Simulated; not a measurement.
SnO₂:
Space group P4₂/mnm (No. 136); a = b = 4.769 Å, c = 3.212 Å, α = β = γ = 90.00°

```
atom  site  symmetry       x       y       z
----  ----  --------  ------  ------  ------
Sn      2a      m.mm  0.0000  0.0000  0.0000
O       4g      m.2m  0.1937  0.1937  0.5000
```

Relaxed at zero pressure with PBEsol (plane waves, PAW).

Q: The volume is raised by 3 % and shape and atoms relax at that volume. What pressure results, and how do the axes share the change?

A: -5.1 GPa; a 1.3 %, b 1.3 %, c 0.5 %; the energy rises by 6 meV/atom.

Q: The gap sampled on the k-mesh is 0.92 eV before. And after?

A: 0.64 eV.

Q: Give the new structure.

A: 
Space group P4₂/mnm (No. 136); a = b = 4.829 Å, c = 3.227 Å, α = β = γ = 90.00°

```
atom  site  symmetry       x       y       z
----  ----  --------  ------  ------  ------
Sn      2a      m.mm  0.0000  0.0000  0.0000
O       4g      m.2m  0.1931  0.1931  0.5000
```

The phase is kept; no other phase was compared at this pressure.

Space group P4_2/mnm (rutile). The cell was relaxed with PBEsol under the symmetry of its start. Spin–orbit coupling is left out wherever it is not named.

Potentials: the later of the program's two PAW sets.
